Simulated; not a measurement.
The cell whose phonons are given is a generated cell of Ru: the first start was made by placing the elements on the sites of a structure type, and the end was not matched to a known phase here, so it may be hypothetical. Known forms of Ru include space group No. 194.

Phonons of a relaxed structure of Ru by density-functional perturbation theory (low response-accuracy setting, no LO–TO term) at Γ and zone-boundary points with q components 0 or ½ of the primitive reciprocal vectors. Method: PBEsol (plane waves to 420 eV, PAW, scalar-relativistic). Γ-centred k-mesh 18×18×18, Fermi–Dirac smearing 0.05 eV. The values are rounded to 5 cm⁻¹; in metals and narrow-gap cells they move by 10 % and more with mesh and smearing.

```
CELL_PARAMETERS angstrom
     -1.50914     1.50914     1.50914
      1.50914    -1.50914     1.50914
      1.50914     1.50914    -1.50914
ATOMIC_POSITIONS crystal
  Ru 0.00000 0.00000 0.00000
```

Space group Im-3m (No. 229), bcc (W type).

Task: Is this structure dynamically stable at those wavevectors?

Result: It is dynamically unstable: imaginary modes at N (½, 0, 0) (265i cm⁻¹).

Task: Give the phonon wavenumbers.

Result: 
```csv
q,wavenumbers (cm⁻¹; i marks imaginary)
Γ,0 (×3)
"N (½, 0, 0)","265i, 115, 210"
"H (½, ½, ½)",160 (×3)
```

Task: The atoms are displaced along the most unstable mode at N (½, 0, 0) (largest move 0.15 Å) and cell and atoms are relaxed. What results?

Result: The pattern moves Ru by 1.00 (largest amplitude of each element, relative to the largest of all) and lowers the symmetry to Cmcm (No. 63) in a cell of 2 atoms. On relaxation it does not go back: it reaches P6₃/mmc (No. 194), hcp (Mg type), 0.66 eV/atom below the parent; volume -3.1 %.

Space group P6₃/mmc (No. 194); a = b = 2.6919 Å, c = 4.2457 Å, α = β = 90.00°, γ = 120.00°

| atom | site | symmetry | x | y | z |
|---|---|---|---|---|---|
| Ru | 2c | -6m2 | 0.3333 | 0.6667 | 0.2500 |

No spin polarisation in the result.
